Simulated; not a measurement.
W3N:
```xyz
4
Lattice="0.0000 3.0512 3.0512 3.0512 0.0000 3.0512 3.0512 3.0512 0.0000" Properties=species:S:1:pos:R:3 pbc="T T T"
N      0.0000     0.0000     0.0000
W      3.0512     3.0512     3.0512
W      1.5256     1.5256     1.5256
W      4.5768     4.5768     4.5768
```

Relaxed with r²SCAN. Special points in fractions of this cell's reciprocal vectors: Γ (0.000, 0.000, 0.000); X (0.500, 0.000, 0.500); U (0.625, 0.250, 0.625); K (0.375, 0.375, 0.750); L (0.500, 0.500, 0.500); W (0.500, 0.250, 0.750).

### Question
List the band energies nearest the Fermi level at these points for r²SCAN with spin–orbit coupling in a plane-wave PAW code.

### Answer
In eV from the Fermi level; about four levels below and three above (degenerate sets whole), none deeper than 8.9 eV; points with the same levels are listed once.

| k | below | above |
|---|---|---|
| Γ | -2.07 -2.07 -2.07 -2.07 | 1.01 1.01 1.35 1.35 1.35 1.35 |
| X | -1.04 -1.04 -0.17 -0.17 | 0.08 0.08 0.56 0.56 |
| U | -0.39 -0.39 -0.03 -0.03 | 0.46 0.46 0.84 0.84 |
| L | -0.33 -0.33 -0.15 -0.15 | 0.01 0.01 0.46 0.46 |
| W | -1.33 -1.33 -1.08 -1.08 | 0.60 0.60 0.63 0.63 |

Space group Fm-3m. A made-up cell: these elements were put on the sites of a structure type; neither database checked (COD, Materials Project) lists it. Its standing as an ambient phase is unchecked. The r²SCAN relaxation kept the symmetry of its start. At this level the phase is mechanically unstable. No spin polarisation was allowed. With an odd number of electrons in the cell and no spin polarisation, the count alone makes it a metal.

Potentials: the earlier of the program's two PAW sets. The files were generated under PBE; for other functionals the program regenerates the frozen cores, and for LDA and PBEsol the local potential too.
